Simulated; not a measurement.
One crystal and one scan (scan of one atom of the cell) at two levels, PBE (plane waves to 420 eV, PAW, scalar-relativistic) and PBEsol (plane waves to 420 eV, PAW, scalar-relativistic), each from its own relaxed cell and on its own mesh.

The crystal is Mg3Sb2 (A-La2O3 type, space group P-3m1); one Sb atom of a 5-atom cell moves by s along Cartesian [111], with its periodic images.

Energies are smeared free energies. Mg3Sb2 was relaxed with its symmetry unable to fall. Spin-orbit coupling is left out, though Sb is heavy. Both scans cover s from -0.280 to 0.280 Å.

| quantity | run 1 | run 2 |
|---|---|---|
| Lattice constant a (Å) | 4.551 | 4.596 |
| Lattice constant c (Å) | 7.181 | 7.272 |
| Relaxed volume (Å³/atom) | 25.76 | 26.60 |
| Energy at s = 0.280 Å (meV/cell) | 179.9 | 167.9 |
| Force along the line at s = -0.280 Å (eV/Å) | 1.136 | 1.042 |
| Force constant k = d²E/ds² at s = 0 (finite differences) (eV/Å²) | 4.35 | 4.02 |

Q: Which run is which level?

A: Run 2 is PBE, run 1 is PBEsol. PBE gives the higher value for: lattice constant a; lattice constant c; relaxed volume. PBE gives the lower value for: energy at s = 0.280 Å; force along the line at s = -0.280 Å; force constant k = d²E/ds² at s = 0. Both give the same symmetry of the curve: not even: the positive side lies higher at ±0.280 Å.

(A displaced cell: forces are minus the slopes of the energy, force constants its curvatures, and phonons follow from these.)
